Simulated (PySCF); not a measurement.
A molecule has these computed properties:

| Property | Value |
|---|---|
| mean static polarisability (PBE0/def2-TZVPD, PySCF; gas phase, geometry PBE0-D3(BJ)/def2-SVP) | 28.5 bohr³ |
| highest occupied level (PBE0/def2-TZVPD, PySCF; gas phase, geometry PBE0-D3(BJ)/def2-SVP) | -7.74 eV |
| highest occupied level (PBE/def2-TZVPD, PySCF; gas phase, geometry PBE0-D3(BJ)/def2-SVP) | -6.44 eV |
| orbital gap (PBE/def2-TZVPD, PySCF; gas phase, geometry PBE0-D3(BJ)/def2-SVP) | 5.76 eV |
| dipole moment (PBE0/def2-TZVPD, PySCF; gas phase, geometry PBE0-D3(BJ)/def2-SVP) | 1.17 D |
| dipole moment (PBE/def2-TZVPD, PySCF; gas phase, geometry PBE0-D3(BJ)/def2-SVP) | 1.02 D |
| mean static polarisability (PBE/def2-TZVPD, PySCF; gas phase, geometry PBE0-D3(BJ)/def2-SVP) | 29.6 bohr³ |
| orbital gap (PBE0/def2-TZVPD, PySCF; gas phase, geometry PBE0-D3(BJ)/def2-SVP) | 8.08 eV |

**Question.** Identify it.
A. C2H8N+ (SMILES CC[NH3+])
B. C2H4F+ (SMILES C[CH+]F)
C. FO2W+ (SMILES [O]=[W+](=[O])[F])
D. C2H2F2 (SMILES C=C(F)F)

**Answer.** D, C2H2F2 (SMILES C=C(F)F). The others differ: C2H8N+ (SMILES CC[NH3+]) has highest occupied level -13.76 eV (PBE/def2-TZVPD, PySCF; gas phase, geometry B3LYP-D3(BJ)/def2-SVP) and orbital gap 7.71 eV (PBE/def2-TZVPD, PySCF; gas phase, geometry B3LYP-D3(BJ)/def2-SVP); FO2W+ (SMILES [O]=[W+](=[O])[F]) has orbital gap 2.43 eV (PBE/def2-TZVPD, PySCF; gas phase, geometry r2SCAN-D4/def2-TZVP) and highest occupied level -14.56 eV (PBE/def2-TZVPD, PySCF; gas phase, geometry r2SCAN-D4/def2-TZVP); C2H4F+ (SMILES C[CH+]F) has highest occupied level -16.48 eV (PBE/def2-TZVPD, PySCF; gas phase, geometry PBE0-D3(BJ)/def2-TZVP) and mean static polarisability 23.6 bohr³ (PBE/def2-TZVPD, PySCF; gas phase, geometry PBE0-D3(BJ)/def2-TZVP).
